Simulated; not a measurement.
PbI$_{2}$:
```
CELL_PARAMETERS angstrom
      2.25557     1.30225     8.23479
     -2.25557     1.30225     8.23479
      0.00000    -2.60451     8.23479
ATOMIC_POSITIONS crystal
  Pb 0.00001 0.00001 0.00001
  I  0.25129 0.25129 0.25129
  I  0.41540 0.41540 0.41540
```

Relaxed with PBE. Special points in fractions of this cell's reciprocal vectors: Γ (0.000, 0.000, 0.000); T (0.500, 0.500, 0.500); H2 (0.817, 0.183, 0.500); H0 (0.500, -0.183, 0.183); L (0.500, 0.000, 0.000); S0 (0.342, -0.342, 0.000); S2 (0.658, 0.000, 0.342); F (0.500, 0.000, 0.500).

Question: List the band energies nearest the valence-band maximum at these points for PBE in a plane-wave PAW code.

Answer: In eV from the valence-band maximum; about four levels below and three above (degenerate sets whole), none deeper than 8.9 eV; points with the same levels are listed once.

| k | below | above |
|---|---|---|
| Γ | -0.59 -0.59 -0.20 -0.20 | 3.23 3.51 3.51 |
| T | -0.62 -0.62 -0.25 -0.16 -0.16 | 2.91 3.50 3.50 |
| H2 | -2.04 -1.24 -0.38 -0.23 | 2.65 4.29 4.40 |
| L | -1.31 -0.77 -0.56 -0.25 | 2.71 3.75 3.91 |
| S0 | -2.02 -1.25 -0.37 -0.22 | 2.66 4.26 4.43 |
| F | -1.36 -0.70 -0.48 -0.40 | 2.86 3.66 3.79 |

Space group R3m. A made-up cell: these elements were put on the sites of a structure type; neither database checked (COD, Materials Project) lists it. It is not the phase usual at ambient conditions (space group No. 164). The PBE relaxation kept the symmetry of its start; its stability against distortions is not shown here. A crystal of weakly bound layers computed without a dispersion correction: the cell and the soft elastic constants depend strongly on that. Scalar-relativistic: spin–orbit coupling is off unless named, which matters more the heavier the elements.

Potentials: the later of the program's two PAW sets.
